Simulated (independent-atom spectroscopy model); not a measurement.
Model calculation of the angle-resolved photoelectron peak ratio of a uniform film on a substrate, with effective attenuation lengths from TPP-2M inelastic mean free paths (nominal band gaps) corrected for elastic scattering by the single-scattering albedo, Dirac-Hartree-Slater cross sections, magic-angle geometry in the dipole approximation. Angles are from the surface normal. Film Rh (11.52 g/cm³) on Si (2.33 g/cm³), photon energy 5414.7 eV, peaks Rh 2p3/2 (film) and Si 1s (substrate).

Attenuation lengths: 2.34 nm for the film peak in the film, 3.32 nm for the substrate peak in the film and 6.42 nm in the substrate.

Q: The model is R = R∞·[1 − exp(−d/(L_f cos θ))]/exp(−d/(L_s cos θ)), with L_f and L_s the lengths of the film and substrate peaks in the film, and R∞ = 2.136 the ratio of the two bulk signals. How thick is the film?

```csv
emission angle (°),film/substrate ratio
0,2.83
10,2.89
20,3.07
30,3.42
40,4.06
45,4.56
50,5.25
55,6.29
```

A: d = 2.4 nm. At normal emission 1 − exp(−d/L_f) = 0.642 and exp(−d/L_s) = 0.485, which gives R ≈ 2.83.
